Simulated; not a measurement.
## Notes on MnCo

```
Mn Co
1.0
     1.42606    2.47001    0.00000
    -1.42606    2.47001    0.00000
     0.00000   -1.64667    7.43280
Mn Co
2 2
Cartesian
  0.0000 1.6467 0.8354
  0.0000 1.6467 6.5974
  0.0000 0.0000 2.8453
  0.0000 3.2933 4.5875
```

Level: PBE, no spin polarisation; 420 eV; 10×10×10 Γ-centred mesh; gaussian occupations (width 0.0368 eV); the program, fixed geometry.

(1) Give the Bader charges.

(2) Is there a gap?

(3) What does the stress say?

(4) What is the formation energy?

(5) Which atom feels the largest force, and which way?

Origin: a known structure type with other elements, at an estimated volume, so it need not be a known compound. Caveats: no spin polarisation, so a magnetic state may lie lower; atoms or cell far from equilibrium.

## Answers

(1) Bader charges in e: Mn +0.10, Co -0.10. In the mean Mn gives up most and Co takes most.

(2) It is a metal, with about 13 states/eV a cell as the mean within 0.25 eV of the Fermi level, mostly Co d (60 %) and Mn d (38 %).

(3) The pressure is -26.5 GPa (compression positive), so with the atoms held at these fractions the cell would first shrink; the forces are large, so a full relaxation may end otherwise. The principal stresses -35.0, -35.0, -9.5 GPa differ, so its shape would change too.

(4) 0.72 eV an atom against the elements' usual phases (free molecules for gases, crystals otherwise, with no correction for O₂ or N₂), so at this geometry it isn't bound against them. Relaxing would lower it.

(5) The largest is on Co4 (and as large on other atoms): 0.96 eV/Å, components (0.00, 0.00, 0.96). It makes 137° with the line to a nearest neighbour, Co3 at 2.40 Å, pointing away from it.

Time and hardware: the run behind this (4 atoms in its input) needed 47 s (wall time) on one thread (processor not recorded). The program was a development build.
